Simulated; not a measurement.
AlZnNO:
```
CELL_PARAMETERS angstrom
      3.16664     0.00000     0.00000
     -1.58332     2.74239     0.00000
      0.00000     0.00000     5.20820
ATOMIC_POSITIONS crystal
  Al 0.33333 0.66667 0.50446
  Zn 0.66667 0.33333 0.98667
  O  0.33333 0.66667 0.15307
  N  0.66667 0.33333 0.60579
```

Relaxed with PBE. Special points in fractions of this cell's reciprocal vectors: Γ (0.000, 0.000, 0.000); M (0.500, 0.000, 0.000); K (0.333, 0.333, 0.000); A (0.000, 0.000, 0.500); L (0.500, 0.000, 0.500); H (0.333, 0.333, 0.500).

**Question.** List the band energies nearest the valence-band maximum at these points for the unnamed program at the PBE level (PAW).

**Answer.** In eV from the valence-band maximum; about four levels below and three above (degenerate sets whole), none deeper than 8.9 eV; points with the same levels are listed once.

```json
[
 {"k": "Γ", "below": "-0.83 -0.83 -0.35 0.00 0.00", "above": "2.19 6.59 9.46"},
 {"k": "M", "below": "-2.85 -1.99 -1.31 -0.44", "above": "5.84 6.87 6.95"},
 {"k": "K", "below": "-3.13 -2.50 -1.56 -1.33", "above": "6.21 8.21 8.24"},
 {"k": "A", "below": "-0.59 -0.59 -0.22 -0.22", "above": "4.71 5.46 9.62"},
 {"k": "L", "below": "-2.15 -1.47 -1.01 -0.49", "above": "5.05 6.02 8.79"},
 {"k": "H", "below": "-3.17 -2.56 -1.66 -0.17", "above": "7.05 7.43 8.00"}
]
```

Space group P3m1. The start of the workflow was typed in or built on a structure type; neither database checked (COD, Materials Project) lists it. Whether it is the stable phase at ambient conditions was not checked. The PBE relaxation kept the symmetry of its start; whether a distortion lowers the energy is not shown.

Potentials: the earlier of the program's two PAW sets.
